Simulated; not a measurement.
KNbO3 (cubic perovskite, Pm-3m) at seven volumes, HSE06 (plane waves, PAW), scaled uniformly. One row is withheld.

```
V (Å³/atom)  P (GPa)
-----------  -------
11.485         23.38
11.864         14.29
12.243          6.55
12.621         -0.02
13.000             ?
13.379        -10.37
13.757        -14.41
```

**Question.** Fit the shown pressures and predict the withheld one.

**Answer.** P = (3/2)B₀(x^(7/2) − x^(5/2))[1 + (3/4)(B′ − 4)(x − 1)] with x = (V₀/V)^(2/3). Least squares on the six rows gives V₀ = 12.620 Å³/atom, B₀ = 202 GPa, B′ = 4.37. At V = 13.000, x = 0.9804 and P = -5.62 GPa. The run itself gave -5.61 GPa.

This is a known high-temperature phase of the composition, computed here at zero temperature over a range of pressures. Symmetry was held in the HSE06 relaxation; its stability against distortions is not shown here. The run is not spin-polarised.

Potentials: the later of the program's two PAW sets.
